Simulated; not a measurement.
Given:

CaTiO$_{3}$:
Space group R3c, hexagonal axes (No. 161); a = b = 5.4584 Å, c = 13.6041 Å, α = β = 90.00°, γ = 120.00°

```tsv
atom	site	symmetry	x	y	z
Ca	6a	3.	0.0000	0.0000	0.2789
Ti	6a	3.	0.0000	0.0000	0.0179
O	18b	1	0.0955	0.3361	0.0845
```
(The calculation used a cell of 10 atoms; values per cell refer to that cell.)

This is the PBE-relaxed structure.

**Question.** All from plane-wave PAW PBE, unless another level is named. Estimate the smallest direct gap on the standard path.

**Answer.** 3.10 eV.

**Question.** Give the formation energy from the elements (no fitted shifts).

**Answer.** -3.12 eV/atom.

**Question.** What about the hole effective mass?

**Answer.** 2.2, 3.8, 5.2 mₑ (principal values).

The start of the workflow was typed in or built on a structure type; neither database checked (COD, Materials Project) lists it. COD files the formula under space group No. 11, 62, 65, 140, 221, so this cell is another polymorph or a model. Its standing as an ambient phase is unchecked. The cell was relaxed with PBE under the symmetry of its start; its stability against distortions is not shown here. The workflow began spin-polarised and lost its moments. The references are the lowest solids computed at this level, not always the standard phases (solids in place of the gases).

Potentials: the earlier of the program's two PAW sets.
